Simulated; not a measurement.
Data:

LaAl$_{2}$Si$_{2}$:
```cif
data_Al2LaSi2
_chemical_formula_sum 'La1 Al2 Si2'
_space_group_name_H-M_alt 'P 1'
_space_group_IT_number 1
_cell_length_a 4.24822
_cell_length_b 4.24822
_cell_length_c 6.99356
_cell_angle_alpha 90.000
_cell_angle_beta 90.000
_cell_angle_gamma 120.000
loop_
_space_group_symop_operation_xyz
  'x, y, z'
loop_
_atom_site_label
_atom_site_type_symbol
_atom_site_fract_x
_atom_site_fract_y
_atom_site_fract_z
_atom_site_occupancy
La1 La 0.00000 0.00000 0.00000 1
Al1 Al 0.33333 0.66667 0.63704 1
Al2 Al 0.66667 0.33333 0.36296 1
Si1 Si 0.33333 0.66667 0.27303 1
Si2 Si 0.66667 0.33333 0.72697 1
```

This is the PBE-relaxed structure.

**Question.** All from PBE (plane waves, PAW), unless another level is named. Give the electronic character.

**Answer.** metallic (no gap).

**Question.** And the formation energy from the elements (no fitted shifts)?

**Answer.** -0.42 eV/atom.

**Question.** What about the density of states at the Fermi level?

**Answer.** 0.40 states/eV per atom (mean over ±0.08 eV).

**Question.** Predict the gap with spin–orbit coupling.

**Answer.** none (metallic).

Space group P-3m1. The workflow started from a Materials Project entry (that database holds measured and hypothetical structures alike); the Crystallography Open Database copy checked does not list it. Whether it is the stable phase at ambient conditions was not checked. Symmetry was held in the PBE relaxation; of distortions, only those at the zone centre were tested. The references are the lowest solids computed at this level, not always the standard phases. Scalar-relativistic: spin–orbit coupling is off unless named, which matters more the heavier the elements.

Potentials: the later of the program's two PAW sets.
